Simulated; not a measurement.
hypothetical Ga$_{2}$O$_{3}$ (space group P-3m1)

```cif
data_Ga2O3
_chemical_formula_sum 'Ga2 O3'
_space_group_name_H-M_alt 'P-3m1'
_space_group_IT_number 164
_space_group_name_Hall '-P 3 2"'
_cell_length_a 2.99314
_cell_length_b 2.99314
_cell_length_c 6.97424
_cell_angle_alpha 90.000
_cell_angle_beta 90.000
_cell_angle_gamma 120.000
loop_
_atom_site_label
_atom_site_type_symbol
_atom_site_symmetry_multiplicity
_atom_site_Wyckoff_symbol
_atom_site_fract_x
_atom_site_fract_y
_atom_site_fract_z
_atom_site_occupancy
Ga1 Ga 2 d 0.33333 0.66667 0.20002 1
O1 O 1 a 0.00000 0.00000 0.00000 1
O2 O 2 d 0.66667 0.33333 0.30485 1
```

Grid over V/V₀ and (c/a)/(c/a)₀, subscript 0 meaning the relaxed cell; the conventional c axis lies along z; no internal relaxation.

The numbers are results of PBEsol (plane waves to 420 eV, PAW, scalar-relativistic), not measurements. k mesh 13×13×5 (Γ-centred), Fermi-Dirac smearing 0.05 eV. Stress and pressure are positive under compression. As the atoms are clamped, bonds stretch with the cell, which overstates energies and stresses. Ga2O3 was placed on the given prototype; in this space group it isn't among the measured cells at hand, so it is a hypothetical phase, unless it forms under other conditions; the measured ambient cells at hand have space group No. 12 or 33 or 167. Ga2O3 was relaxed with its symmetry unable to fall.

```json
[
 {"σxx (GPa)": "(c/a)/(c/a)₀ = 0.880", "V/V₀ = 0.920": "[?]", "V/V₀ = 0.960": "-6.5", "V/V₀ = 1.000": "-14.5", "V/V₀ = 1.040": "-20.9", "V/V₀ = 1.080": "-25.9"},
 {"σxx (GPa)": "(c/a)/(c/a)₀ = 0.940", "V/V₀ = 0.920": "12.4", "V/V₀ = 0.960": "1.2", "V/V₀ = 1.000": "-7.7", "V/V₀ = 1.040": "[?]", "V/V₀ = 1.080": "-20.4"},
 {"σxx (GPa)": "(c/a)/(c/a)₀ = 1.000", "V/V₀ = 0.920": "21.9", "V/V₀ = 0.960": "9.8", "V/V₀ = 1.000": "0.0", "V/V₀ = 1.040": "-7.8", "V/V₀ = 1.080": "-14.1"},
 {"σxx (GPa)": "(c/a)/(c/a)₀ = 1.060", "V/V₀ = 0.920": "31.9", "V/V₀ = 0.960": "18.8", "V/V₀ = 1.000": "8.2", "V/V₀ = 1.040": "-0.4", "V/V₀ = 1.080": "-7.3"},
 {"σxx (GPa)": "(c/a)/(c/a)₀ = 1.120", "V/V₀ = 0.920": "42.0", "V/V₀ = 0.960": "28.1", "V/V₀ = 1.000": "16.7", "V/V₀ = 1.040": "7.4", "V/V₀ = 1.080": "-0.2"}
]
```

Question: Some entries are withheld; supply them.

Answer: 
- (c/a)/(c/a)₀ = 0.880, V/V₀ = 0.920: 3.8
- (c/a)/(c/a)₀ = 0.940, V/V₀ = 1.040: -14.8

(A scan under strain: stresses follow from slopes of the energy per volume, elastic moduli from its curvatures.)
